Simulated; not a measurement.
**Question.** Ni₃Ge (Cu3Au type, Pm-3m) is relaxed with r²SCAN (plane waves, PAW). What lattice parameters of the conventional cell result?

**Answer.** a = 3.533 Å.

**Question.** Is it a metal or does it have a gap at this level?

**Answer.** No gap at this level.

The workflow started from a Materials Project entry (that database holds measured and hypothetical structures alike); the Crystallography Open Database copy checked does not list it. Its standing as an ambient phase is unchecked. The r²SCAN relaxation kept the symmetry of its start; of distortions, only those at the zone centre were tested. The run is not spin-polarised. Spin–orbit coupling is left out wherever it is not named.

Potentials: the later of the program's two PAW sets.
